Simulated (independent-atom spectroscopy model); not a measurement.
Model calculation of the angle-resolved photoelectron peak ratio of a uniform film on a substrate, with effective attenuation lengths from TPP-2M inelastic mean free paths (nominal band gaps) corrected for elastic scattering by the single-scattering albedo, Dirac-Hartree-Slater cross sections, magic-angle geometry in the dipole approximation. Angles are from the surface normal. Film TaN (14.14 g/cm³) on Si (2.33 g/cm³), photon energy 1486.7 eV, peaks Ta 4d5/2 (film) and Si 2s (substrate).

Attenuation lengths: 1.38 nm for the film peak in the film, 1.44 nm for the substrate peak in the film and 2.75 nm in the substrate.

Problem. The model is R = R∞·[1 − exp(−d/(L_f cos θ))]/exp(−d/(L_s cos θ)), with L_f and L_s the lengths of the film and substrate peaks in the film, and R∞ = 4.227 the ratio of the two bulk signals. How thick is the film?

| emission angle (°) | film/substrate ratio |
| --- | --- |
| 0 | 5.65 |
| 10 | 5.78 |
| 20 | 6.19 |
| 30 | 7.01 |
| 40 | 8.51 |
| 45 | 9.71 |
| 50 | 11.4 |
| 55 | 14.1 |

Solution. d = 1.2 nm. At normal emission 1 − exp(−d/L_f) = 0.582 and exp(−d/L_s) = 0.435, which gives R ≈ 5.65.
